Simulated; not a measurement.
SiC:
Space group P6₄22 (No. 181); a = b = 3.085 Å, c = 7.062 Å, α = β = 90.00°, γ = 120.00°

```tsv
atom	site	symmetry	x	y	z
Si	3c	222	0.5000	0.0000	0.0000
C	3d	222	0.5000	0.0000	0.5000
```

Relaxed at zero pressure with PBE in a plane-wave PAW code.

Task: The volume is lowered by 9 % and shape and atoms relax at that volume. What pressure results, and how do the axes share the change?

Result: 24.9 GPa; a -3.5 %, b -3.5 %, c -2.3 %; the energy rises by 63 meV/atom.

Task: The gap sampled on the k-mesh is 0.87 eV before. And after?

Result: 0.70 eV.

Task: Give the new structure.

Result: 
Space group P6₄22 (No. 181); a = b = 2.977 Å, c = 6.900 Å, α = β = 90.00°, γ = 120.00°

```tsv
atom	site	symmetry	x	y	z
Si	3c	222	0.5000	0.0000	0.0000
C	3d	222	0.5000	0.0000	0.5000
```

The phase is kept; no other phase was compared at this pressure.

Space group P6_422. The start of the workflow was typed in or built on a structure type; neither database checked (COD, Materials Project) lists it. It is not the phase usual at ambient conditions (space group No. 186, 216). Symmetry was held in the PBE relaxation; whether a distortion lowers the energy is not shown. Its formation energy is positive at this level, so the cell may be metastable or incomplete.

Potentials: the later of the program's two PAW sets.
